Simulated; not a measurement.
WS2 (P6_3/mmc), relaxed and computed with several functionals (plane waves, PAW).

| functional | a (Å) | c (Å) | V (Å³/atom) | gap (eV) | ΔH_f (eV/atom) | electron conductivity mass (mₑ) |
|---|---|---|---|---|---|---|
| r²SCAN+D4 | 3.172 | 12.552 | 18.23 | 1.18 | -0.92 | 0.54 |
| LDA | 3.127 | 12.158 | 17.16 | 0.83 | -0.95 | 0.47 |
| PBE+D3(BJ) | 3.154 | 12.135 | 17.42 | 0.88 | -0.88 | 0.50 |

W sits on 2c and S on 4f. LDA ran without a dispersion correction; it still binds the layers, through its overbinding rather than a description of dispersion, and its c comes out close to that of PBE+D3(BJ). All cells were relaxed under the symmetry of their starts (and spin orders); stability against distortions was not tested throughout. Named crystals with no word on spin ran without spin polarisation. Scalar-relativistic: spin–orbit coupling is off unless named, which matters more the heavier the elements.

Potentials: the earlier of the program's two PAW sets. The files were generated under PBE; for other functionals the program regenerates the frozen cores, and for LDA and PBEsol the local potential too.

The program is a plane-wave DFT code.

Formation energies count from the lowest solids of the elements computed at the same level, not from gases.
